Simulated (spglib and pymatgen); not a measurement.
**BaS3 in P-42₁m**

Space group P-42₁m (No. 113); a = 6.952 Å, b = 6.952 Å, c = 4.216 Å, α = 90.00°, β = 90.00°, γ = 90.00°

```csv
atom,site,symmetry,x,y,z
Ba,2a,-4..,0.0000,0.0000,0.0000
S,4e,..m,0.3221,0.1779,0.4752
S,2c,2.mm,0.5000,0.0000,0.2115
```

Q: What layers does a cut along (110) meet, and what is the surface unit cell?

A: Surface mesh 4.216 Å × 9.832 Å, angle 90.0°, area 41.45 Å². The stacking repeats (up to a lateral shift) every 4.916 Å. Layers (atoms within 0.1 Å grouped), per mesh:

```csv
layer,height (Å),atoms,gap to next (Å)
1,0.00,S,0.71
2,0.71,Ba2,0.71
3,1.42,S,1.75
4,3.17,S4,1.75
```

Coordinates from mp-239 of the Materials Project (computed, not measured). (spglib and pymatgen; tolerance 0.01 Å.)
